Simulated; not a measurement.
### Question
Each is relaxed and computed with plane-wave PAW LDA. Which is the only metal?
A) AgRhO2, R-3m (Ag on 3a, Rh on 3b, O on 6c)
B) BP, wurtzite
C) GeP3, R-3m (Ge on 6c, P on 18h)
D) AlP, zinc blende

### Answer
C, GeP3, R-3m (Ge on 6c, P on 18h). GeP3: metal; BP: gap 0.79 eV (indirect); AgRhO2: gap 0.45 eV (indirect); AlP: gap 1.42 eV (indirect). Not the usual ambient phase: BP, wurtzite. Standing as an ambient phase not checked: GeP3, R-3m (Ge on 6c, P on 18h); AgRhO2, R-3m (Ag on 3a, Rh on 3b, O on 6c). Weakly bound layers, chains or molecules computed without a dispersion correction, so cells and soft constants are ill determined: GeP3, R-3m (Ge on 6c, P on 18h). All cells were relaxed under the symmetry of their starts (and spin orders); stability against distortions was not tested throughout. Rows with no word on spin ran without spin polarisation. Spin–orbit coupling is left out wherever it is not named.

Potentials: the later of the program's two PAW sets.
